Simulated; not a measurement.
How much do the gradients of GePt depend on the method?

Cell: a structure deposited in the COD, its atoms then relaxed with PBE in this cell.

```cif
data_GePt
_symmetry_space_group_name_H-M 'Pnma'
_symmetry_Int_Tables_number 62
_cell_length_a 5.7320
_cell_length_b 3.7010
_cell_length_c 6.0880
_cell_angle_alpha 90.000
_cell_angle_beta 90.000
_cell_angle_gamma 90.000
loop_
_atom_site_label
_atom_site_type_symbol
_atom_site_symmetry_multiplicity
_atom_site_Wyckoff_symbol
_atom_site_fract_x
_atom_site_fract_y
_atom_site_fract_z
Ge Ge 4 c 0.8168 0.7500 0.5879
Pt Pt 4 c 0.9981 0.7500 0.1902
```

One atom of each set is listed.

First run. All values are calculated (DFT, PBE, plane waves and PAW, scalar-relativistic, 420 eV cutoff, Γ-centred 8×13×8 k-points, Fermi–Dirac smearing 0.05 eV), not measured.

```
site  V_zz (10²¹ V/m²)     η
  Ge             -6.65  1.00
  Pt              4.45  0.28
```

Second run. The same atoms and settings, except that the functional is r2SCAN and the cutoff is 500 eV.

(1) Given the first result, estimate the second.

## Answers

(1) 

```tsv
site	V_zz	η	change of V_zz
Ge	6.94	1.00	–
Pt	5.14	0.28	+0.69
```

The largest change of V_zz along a kept axis is on Pt, from 4.45 to 5.14. In per cent, |V_zz| changes by +15 on Pt (all sites that start above 2, bar those whose gradient vanishes or changes sign or whose main axis turns by over 40°). On Ge the largest principal value lies along another axis in the second run, so the two V_zz can't be compared directly.

The run finds no gap above 0.1 eV (a metal, or nearly one), so the gradients can move by 10 % or more with the k-mesh. Spin–orbit coupling is left out, which by the program's warning shifts gradients at and beside heavy atoms such as Pt by some per cent, and by up to a factor of two.
For the first run: At this cell the PBE pressure is 7 GPa, so with PBE the cell would grow if it were relaxed.
For the second run: With these PAW files V_zz is typically within 2 to 3 % of all-electron values, but misses above 10 % occur on Pt.

Cost: of two timed runs behind this (inputs of 8 atoms), the shorter took 2 min of wall time and the longer 2.9 min, on one thread of Intel Xeon 6975P-C (Granite Rapids). Launch command: `dft run input.yaml --threads 1 --pin off --max-ram 3072MiB --backend cpu --events-out ev --progress --plain --runs-dir out`. The hosts were shared, and the program was a development build.
